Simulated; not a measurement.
### Question
SnSe in space group Cmcm (No. 63; Sn on 4c, Se on 4c) is relaxed with PBE (plane waves, PAW). What lattice parameters of the conventional cell result?

### Answer
a = 4.294 Å, b = 12.016 Å, c = 4.299 Å.

### Question
Give the free coordinates with the occupied sites.

### Answer
In one choice of origin and axes:

```json
[
 {"atom": "Sn", "site": "4c", "symmetry": "m2m", "x": "0.0000", "y": "0.1289", "z": "0.2500"},
 {"atom": "Se", "site": "4c", "symmetry": "m2m", "x": "0.0000", "y": "0.3566", "z": "0.2500"}
]
```

### Question
Is it a metal or does it have a gap at this level?

### Answer
A gap of 0.31 eV, indirect.

This is a known high-temperature phase of the composition, computed here at zero pressure and temperature. The cell was relaxed with PBE under the symmetry of its start; its stability against distortions is not shown here. A crystal of weakly bound layers computed without a dispersion correction: the cell and the soft elastic constants depend strongly on that. Spin–orbit coupling is left out wherever it is not named.

Potentials: the later of the program's two PAW sets.
